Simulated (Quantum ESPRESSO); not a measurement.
Field gradients of CO2 from a PBE PAW density (pw.x of a modified build of Quantum ESPRESSO, JTH datasets) with the all-electron reconstruction of Petrilli and co-workers. The input of pw.x:

```
&CONTROL
  calculation = 'scf'
  prefix = 'x'
  pseudo_dir = './pseudo'
  outdir = './out'
  tprnfor = .true.
/
&SYSTEM
  ibrav = 0
  nat = 6
  ntyp = 2
  ecutwfc = 45
  ecutrho = 180
  occupations = 'fixed'
  nbnd = 20
/
&ELECTRONS
  conv_thr = 1e-11
/
ATOMIC_SPECIES
C 12.011 C.GGA_PBE-JTH.UPF
O 15.999 O.GGA_PBE-JTH.UPF
CELL_PARAMETERS angstrom
    4.808490000000     0.000000000000     0.000000000000
    0.000000000000     4.808490000000     0.000000000000
    0.000000000000     0.000000000000     3.728060000000
ATOMIC_POSITIONS crystal
C      0.500000000000     0.500000000000     0.000000000000
C      0.000000000000     0.000000000000     0.500000000000
O      0.171500000000     0.171500000000     0.500000000000
O      0.828500000000     0.828500000000     0.500000000000
O      0.328500000000     0.671500000000     0.000000000000
O      0.671500000000     0.328500000000     0.000000000000
K_POINTS automatic
5 5 6 0 0 0
```
The geometry is a computed Materials Project entry, not a measured one. It is CO2 in P4₂/mnm; whether this form has been observed was not checked. Stability against distortions was not tested. Forces on the atoms reach 0.11 eV/Å at this level.

Vzz is the sum of three terms, each taken along its main axis: the smooth valence density, the ions (nucleus and frozen core) with the augmentation charges of all other spheres, and the all-electron minus smooth density in the atom's own sphere. The split hangs on the datasets.  Cores are frozen. Against all-electron runs on small test molecules, this scheme's |Vzz| missed by +9 % on C, −2 to +6 % on O.

```csv
site,smooth valence density,ions and other spheres,own sphere,Vzz (a.u.)
"C (atoms 1, 2)",-2.141,1.936,…,…
"O (atoms 3, 4, 5, 6)",-0.581,0.820,…,…
```

Question: Fill in the missing entries.

Answer: 
- C (atoms 1, 2), own sphere: -0.309
- C (atoms 1, 2), Vzz (a.u.): -0.514
- O (atoms 3, 4, 5, 6), own sphere: 0.483
- O (atoms 3, 4, 5, 6), Vzz (a.u.): 0.722
